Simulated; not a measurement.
HgBr$_{2}$:
Space group Cmc2₁ (No. 36); a = 5.092 Å, b = 7.023 Å, c = 13.691 Å, α = β = γ = 90.00°

| atom | site | symmetry | x | y | z |
|---|---|---|---|---|---|
| Hg | 4a | m.. | 0.0000 | 0.1563 | 0.4961 |
| Br | 4a | m.. | 0.0000 | 0.1068 | 0.8767 |
| Br | 4a | m.. | 0.0000 | 0.5800 | 0.1152 |
(The calculation used a cell of 6 atoms; values per cell refer to that cell.)

Relaxed at zero pressure with plane-wave PAW PBE.

**Question.** The volume is lowered by 9 % and shape and atoms relax at that volume. What pressure results, and how do the axes share the change?

**Answer.** 0.3 GPa; a -3.2 %, b -1.0 %, c -5.0 %; the energy rises by 3 meV/atom.

**Question.** The gap sampled on the k-mesh is 2.70 eV before. And after?

**Answer.** 2.55 eV.

**Question.** Give the new structure.

**Answer.** 
Space group Cmc2₁ (No. 36); a = 4.930 Å, b = 6.951 Å, c = 13.001 Å, α = β = γ = 90.00°

```json
[
 {"atom": "Hg", "site": "4a", "symmetry": "m..", "x": "0.0000", "y": "0.1639", "z": "0.4960"},
 {"atom": "Br", "site": "4a", "symmetry": "m..", "x": "0.0000", "y": "0.1034", "z": "0.8702"},
 {"atom": "Br", "site": "4a", "symmetry": "m..", "x": "0.0000", "y": "0.5683", "z": "0.1218"}
]
```

The phase is kept; no other phase was compared at this pressure.

Space group Cmc2_1. The workflow started from an entry of the Crystallography Open Database (COD). Whether it is the stable phase at ambient conditions was not checked. The PBE relaxation kept the symmetry of its start; its stability against distortions is not shown here. The volume lies over 15 % above that of the usual cell of this phase: another minimum, or an error of the functional. A crystal of weakly bound molecules computed without a dispersion correction: the cell and the soft elastic constants depend strongly on that. Scalar-relativistic: spin–orbit coupling is off unless named, which matters more the heavier the elements.

Potentials: the later of the program's two PAW sets.
